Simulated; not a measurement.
**Notes on ThBr4**

```
Th Br
1.0
    -4.48248    4.48248    3.99664
     4.48248   -4.48248    3.99664
     4.48248    4.48248   -3.99664
Th Br
2 8
Direct
  0.12500 0.87500 0.25000
  0.87500 0.12500 0.75000
  0.35700 0.79600 0.56100
  0.79600 0.73500 0.43900
  0.73500 0.79600 0.93900
  0.79600 0.35700 0.06100
  0.64300 0.20400 0.43900
  0.20400 0.64300 0.93900
  0.26500 0.20400 0.06100
  0.20400 0.26500 0.56100
```

Single point with r2SCAN, no spin polarisation. Cutoff 500 eV, PAW datasets, 5×5×5 Γ-centred k mesh, fermi-dirac filling (width 0.1 eV).

(1) Where is the largest force?

(2) What does the stress say?

(3) What do density and ELF say about some of the short contacts?

(4) Give the Bader charges.

(5) Is there a gap, and of what kind?

Origin: a database entry at a rescaled volume. Caveats: no spin-orbit coupling, which can shift this gap by tenths of an eV.

Answers

(1) The largest is on Br3 (and as large on other atoms): 0.10 eV/Å, components (0.00, 0.09, 0.04). It makes 143° with the line to a nearest neighbour, Th1 at 2.86 Å, pointing away from it.

(2) The pressure is 0.7 GPa (compression positive), so with the atoms held at these fractions the cell would first expand.

(3) Th–Br at 2.86 Å: least valence density 0.38 e/Å³ and ELF 0.35 there. Both are smooth PAW fields, read partly inside the augmentation spheres.

(4) Bader charges in e: Th +2.47, Br -0.62. In the mean Th gives up most and Br takes most.

(5) The gap is 3.43 eV, indirect (the least direct gap found is 3.44 eV). A semilocal functional usually gives too small a gap.

Time and hardware: the run behind this (10 atoms in its input) took 2 min (wall time) on one thread (processor not recorded). The program was a development build.
